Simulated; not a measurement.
F (C2/c), relaxed and computed with several functionals (plane waves, PAW).

```json
[
 {"functional": "PBE+D3(BJ)", "a (Å)": "5.685", "c (Å)": "6.763", "V (Å³/atom)": "17.34", "gap (eV)": "3.05"},
 {"functional": "PBE", "a (Å)": "6.100", "c (Å)": "6.883", "V (Å³/atom)": "19.66", "gap (eV)": "3.13"},
 {"functional": "r²SCAN", "a (Å)": "5.098", "c (Å)": "6.586", "V (Å³/atom)": "14.24", "gap (eV)": "3.97"},
 {"functional": "LDA", "a (Å)": "4.904", "c (Å)": "6.112", "V (Å³/atom)": "11.44", "gap (eV)": "2.64"}
]
```

Gas or liquid at ambient conditions: F, C2/c (F on 8f). Weakly bound layers, chains or molecules computed without a dispersion correction, so cells and soft constants are ill determined: F, C2/c (F on 8f) with PBE; F, C2/c (F on 8f) with r²SCAN; F, C2/c (F on 8f) with LDA. All cells were relaxed under the symmetry of their starts (and spin orders); stability against distortions was not tested throughout.

Potentials: the later of the program's two PAW sets.

The program is a plane-wave DFT code.
